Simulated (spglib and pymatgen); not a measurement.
Simulated powder pattern, Cu Kα1, λ = 1.54056 Å (kinematic, ideal powder, no thermal factors, no anomalous dispersion; the 14 strongest lines at most, above 1 %, up to 2θ = 90°):

```json
[
 {"2θ (°)": "27.63", "I/Imax (%)": "19"},
 {"2θ (°)": "28.38", "I/Imax (%)": "83"},
 {"2θ (°)": "28.64", "I/Imax (%)": "83"},
 {"2θ (°)": "28.85", "I/Imax (%)": "59"},
 {"2θ (°)": "29.40", "I/Imax (%)": "35"},
 {"2θ (°)": "30.00", "I/Imax (%)": "18"},
 {"2θ (°)": "33.81", "I/Imax (%)": "11"},
 {"2θ (°)": "46.84", "I/Imax (%)": "30"},
 {"2θ (°)": "47.74", "I/Imax (%)": "100"},
 {"2θ (°)": "48.10", "I/Imax (%)": "25"},
 {"2θ (°)": "49.39", "I/Imax (%)": "18"},
 {"2θ (°)": "56.47", "I/Imax (%)": "11"},
 {"2θ (°)": "56.62", "I/Imax (%)": "67"},
 {"2θ (°)": "89.00", "I/Imax (%)": "16"}
]
```

Problem. Pick the candidate that matches the pattern.
A) ZnS, R3m, hexagonal axes (No. 160), a = b = 3.8080 Å, c = 37.3729 Å, α = β = 90.00°, γ = 120.00°
B) ZnS, R3m, hexagonal axes (No. 160), a = b = 3.8079 Å, c = 46.7118 Å, α = β = 90.00°, γ = 120.00°
C) ZnS, R3m, hexagonal axes (No. 160), a = b = 3.8061 Å, c = 28.0558 Å, α = β = 90.00°, γ = 120.00°
D) ZnS, P3m1 (No. 156), a = b = 3.8071 Å, c = 62.2776 Å, α = β = 90.00°, γ = 120.00°

Solution. D, ZnS, P3m1 (No. 156), a = b = 3.8071 Å, c = 62.2776 Å, α = β = 90.00°, γ = 120.00°

Other candidates: ZnS, DFT-relaxed, Materials Project mp-555763; ZnS, DFT-relaxed, Materials Project mp-555410; ZnS, DFT-relaxed, Materials Project mp-13456.

Structure: Materials Project mp-556732, relaxed with DFT. Worked out with spglib and pymatgen to 0.01 Å.
